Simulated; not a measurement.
Bi3ClO4 as a host for Li

Level of theory: DFT PBE+D3(BJ), scalar-relativistic, plane waves, PAW.

Settings: cutoff 420 eV, Γ-centred mesh 4×4×4 on the computed 16-atom cell, Gaussian smearing of 0.02 eV; no spin polarisation for the host; each changed cell takes a mesh and smearing chosen by its own gap and starts from the host's moments or customary ones, or runs without spin. Cells and atoms are relaxed to the nearest stationary point that keeps the symmetry of their start (forces under 0.02 to 0.04 eV/Å, stress under 0.1 to 0.2 GPa); energies are at zero smearing, without zero-point or thermal terms.

Relaxed host (gap on the mesh 2.30 eV):

```
Bi Cl O
1.0
     9.61874   -2.84673   -0.11491
     9.61874    2.84673   -0.11491
    -1.59839    0.00000    5.48045
Bi Cl O
6 2 8
Direct
  0.28584 0.71416 0.75000
  0.71416 0.28584 0.25000
  0.93534 0.35805 0.93629
  0.64195 0.06466 0.56371
  0.06466 0.64195 0.06371
  0.35805 0.93534 0.43629
  0.00000 0.50000 0.50000
  0.50000 0.00000 0.00000
  0.05470 0.12725 0.60320
  0.87275 0.94530 0.89680
  0.94530 0.87275 0.39680
  0.12725 0.05470 0.10320
  0.51064 0.62652 0.50108
  0.37348 0.48936 0.99892
  0.48936 0.37348 0.49892
  0.62652 0.51064 0.00108
```

Cases: (1) 2 Li in a 1×1×1 repeat of the cell, at (0.194 0.806 0.250), (0.806 0.194 0.750) in fractions of that repeat, 2.16 Å from the nearest atom of the relaxed host.

The table gives the energy per Li taken from Li metal (negative: uptake is favourable), the mean voltage, the swelling and the final surroundings.

```json
{"case": "1", "formula": "LiBi3ClO4", "energy per Li (eV)": "-0.43", "mean voltage (V)": "0.43", "ΔV (%)": "+8.3", "principal strains (%)": "+6.9 +5.2 -3.7", "nearest host atoms of the first Li": "4 (O) from 1.96 Å", "gap (eV)": "0"}
```

Each ion keeps what symmetry its start has, so a lower place off a symmetric site can be missed, above all for H.

Voltages count 1 electron per Li and hold for the ions inside the host, not for its break-up into other phases.

Relaxed structure of case 1:

```cif
data_structure
_symmetry_space_group_name_H-M 'P 1'
_symmetry_Int_Tables_number 1
_cell_length_a 9.7995
_cell_length_b 9.7995
_cell_length_c 5.9421
_cell_angle_alpha 102.216
_cell_angle_beta 102.216
_cell_angle_gamma 35.605
_cell_volume 323.90
loop_
_atom_site_label
_atom_site_type_symbol
_atom_site_fract_x
_atom_site_fract_y
_atom_site_fract_z
_atom_site_occupancy
Bi1 Bi 0.31719 0.68281 0.75000 1
Bi2 Bi 0.68281 0.31719 0.25000 1
Bi3 Bi 0.98219 0.32551 0.96265 1
Bi4 Bi 0.67449 0.01781 0.53735 1
Bi5 Bi 0.01781 0.67449 0.03735 1
Bi6 Bi 0.32551 0.98219 0.46265 1
Cl1 Cl 0.00000 0.50000 0.50000 1
Cl2 Cl 0.50000 0.00000 0.00000 1
O1 O 0.03667 0.13407 0.63442 1
O2 O 0.86593 0.96333 0.86558 1
O3 O 0.96333 0.86593 0.36558 1
O4 O 0.13407 0.03667 0.13442 1
O5 O 0.45900 0.66410 0.45209 1
O6 O 0.33590 0.54100 0.04791 1
O7 O 0.54100 0.33590 0.54791 1
O8 O 0.66410 0.45900 0.95209 1
Li1 Li 0.17931 0.82069 0.25000 1
Li2 Li 0.82069 0.17931 0.75000 1
```

Spin-orbit coupling is left out. In LiBi3ClO4 a bond of the host changes by more than 0.6 Å or the volume by a third: the framework has rearranged or swollen or shrunk strongly, and the figure may no longer describe a topotactic step.

Cost: 2 runs of about 12 core-minutes in all, on Arm Neoverse V1 (shared hosts).